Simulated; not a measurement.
The cell whose phonons are given is a generated cell of Be: the first start was made by placing the elements on the sites of a structure type, and the end was not matched to a known phase here, so it may be hypothetical. Known forms of Be include space group No. 194.

Phonons of a relaxed structure of Be by density-functional perturbation theory (low response-accuracy setting, no LO–TO term) at Γ and zone-boundary points with q components 0 or ½ of the primitive reciprocal vectors. Calculation: r2SCAN (plane waves to 500 eV, PAW, scalar-relativistic). Γ-centred k-mesh 22×22×22, Fermi–Dirac smearing 0.05 eV. The values are rounded to 5 cm⁻¹; in metals and narrow-gap cells they move by 10 % and more with mesh and smearing.

```
CELL_PARAMETERS angstrom
      2.17161     0.00000     0.00000
      0.00000     2.17161     0.00000
      0.00000     0.00000     2.17161
ATOMIC_POSITIONS crystal
  Be 0.00000 0.00000 0.00000
```

Space group Pm-3m (No. 221), simple cubic type.

Problem. Is this structure dynamically stable at those wavevectors?

Solution. It is dynamically unstable: imaginary modes at X (½, 0, 0) (390i cm⁻¹), M (½, ½, 0) (655i cm⁻¹).

Problem. Give the phonon wavenumbers.

Solution. 
```tsv
q	wavenumbers (cm⁻¹; i marks imaginary)
Γ	0 (×3)
X (½, 0, 0)	390i (×2), 605
M (½, ½, 0)	655i, 585 (×2)
R (½, ½, ½)	630 (×3)
```

Problem. The atoms are displaced along the most unstable mode at M (½, ½, 0) (largest move 0.15 Å) and cell and atoms are relaxed. What results?

Solution. The pattern moves Be by 1.00 (largest amplitude of each element, relative to the largest of all) and lowers the symmetry to P4/nmm (No. 129) in a cell of 2 atoms. On relaxation it does not go back: it reaches Im-3m (No. 229), bcc (W type), 0.96 eV/atom below the parent; volume -23.7 %.

```cif
data_Be2
_chemical_formula_sum 'Be2'
_space_group_name_H-M_alt 'Im-3m'
_space_group_IT_number 229
_space_group_name_Hall '-I 4 2 3'
_cell_length_a 2.49961
_cell_length_b 2.49961
_cell_length_c 2.49961
_cell_angle_alpha 90.000
_cell_angle_beta 90.000
_cell_angle_gamma 90.000
loop_
_atom_site_label
_atom_site_type_symbol
_atom_site_symmetry_multiplicity
_atom_site_Wyckoff_symbol
_atom_site_fract_x
_atom_site_fract_y
_atom_site_fract_z
_atom_site_occupancy
Be1 Be 2 a 0.00000 0.00000 0.00000 1
```
(The calculation used a cell of 1 atom; values per cell refer to that cell.)

Problem. The atoms are displaced along the most unstable mode at X (½, 0, 0) (one member of a degenerate set) (largest move 0.15 Å) and cell and atoms are relaxed. What results?

Solution. The pattern moves Be by 1.00 (largest amplitude of each element, relative to the largest of all) and lowers the symmetry to Pmma (No. 51) in a cell of 2 atoms. On relaxation it does not go back: it reaches P6/mmm (No. 191), AFLOW prototype A_hP1_191_a (A_f, as in Sn), 0.51 eV/atom below the parent; volume -4.8 %.

Space group P6/mmm (No. 191); a = 2.146 Å, b = 2.146 Å, c = 2.446 Å, α = 90.00°, β = 90.00°, γ = 120.00°

| atom | site | symmetry | x | y | z |
|---|---|---|---|---|---|
| Be | 1a | 6/mmm | 0.0000 | 0.0000 | 0.0000 |

No spin polarisation in the result.
